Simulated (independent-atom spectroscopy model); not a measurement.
**Photoelectron survey of Al₃Pd₅**

Material: Al₃Pd₅, density 8.898 g/cm³ (from a DFT-relaxed cell). Simulated survey. Each area is atoms × Dirac-Hartree-Slater cross section × dipole angular factor (unpolarised light) × TPP-2M mean free path, with flat transmission and tabulated elemental binding energies, so there are no chemical shifts. The TPP-2M gap parameter is set to 0, which shortens the paths if the solid is an insulator. At this photon energy non-dipole terms are ignored and TPP-2M is extrapolated. Listed are full shells bound by more than 14 eV, with kinetic energy above 150 eV and area above 1 % of the strongest (a doublet is listed only if both partners pass the cuts on binding and kinetic energy, and then whole if its stronger partner passes 1 %); Auger lines and the 2s levels of N, O and F are left out, and shallow levels are bands in real solids.

Conditions: photon energy 5414.7 eV, 54.7° between source and analyser.

| binding energy (eV) | assignment | relative intensity |
| --- | --- | --- |
| 50.9 | Pd 4p3/2 | 4.4 |
| 55.7 | Pd 4p1/2 | 2.5 |
| 87.1 | Pd 4s | 3.5 |
| 117.8 | Al 2s | 1.1 |
| 335.2 | Pd 3d5/2 | 8.4 |
| 340.5 | Pd 3d3/2 | 6.0 |
| 532.3 | Pd 3p3/2 | 26.3 |
| 559.9 | Pd 3p1/2 | 14.5 |
| 671.6 | Pd 3s | 16.9 |
| 1559.0 | Al 1s | 14.8 |
| 3173.0 | Pd 2p3/2 | 100.0 |
| 3330.0 | Pd 2p1/2 | 52.6 |
| 3604.0 | Pd 2s | 38.3 |

Q: How do the shares of the listed intensity compare with the atomic fractions?

A: Pd: 94.5 % of the intensity, 62.5 % of the atoms; Al: 5.5 % of the intensity, 37.5 % of the atoms. Subshell cross sections and mean free paths differ from peak to peak.
